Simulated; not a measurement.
CsPbF3:
```
CsPbF3
1.0
    4.81467     0.00000     0.00000
    0.00000     4.81467     0.00000
    0.00000     0.00000     4.81467
Cs Pb F
1 1 3
Direct
  0.50000   0.50000   0.50000
  0.00000   0.00000   0.00000
  0.00000   0.50000   0.00000
  0.50000   0.00000   0.00000
  0.00000   0.00000   0.50000
```

Relaxed with PBEsol. Special points in fractions of this cell's reciprocal vectors: Γ (0.000, 0.000, 0.000); X (0.000, 0.500, 0.000); M (0.500, 0.500, 0.000); R (0.500, 0.500, 0.500).

List the band energies nearest the valence-band maximum at these points for DFT-PBEsol with PAW potentials.

In eV from the valence-band maximum; about four levels below and three above (degenerate sets whole), none deeper than 8.9 eV; points with the same levels are listed once.

```
k                                below           above
-  -----------------------------------  --------------
Γ  -3.68 -3.68 -3.68 -3.55 -3.55 -3.55  4.40 4.63 4.63
X        -3.72 -3.72 -3.64 -3.64 -2.02  3.07 5.28 5.28
M        -3.71 -3.71 -3.69 -3.39 -0.94  3.65 3.65 5.55
R               -3.39 -3.39 -3.39 0.00  2.62 2.62 2.62
```

Space group Pm-3m (cubic perovskite). The first step of the workflow began from a Materials Project structure, measured or hypothetical; the Crystallography Open Database files this formula in space group No. 221, but the cells were not matched. Whether it is the stable phase at ambient conditions was not checked. The cell was relaxed with PBEsol under the symmetry of its start; whether a distortion lowers the energy is not shown. Scalar-relativistic: spin–orbit coupling is off unless named, which matters more the heavier the elements.

Potentials: the later of the program's two PAW sets.
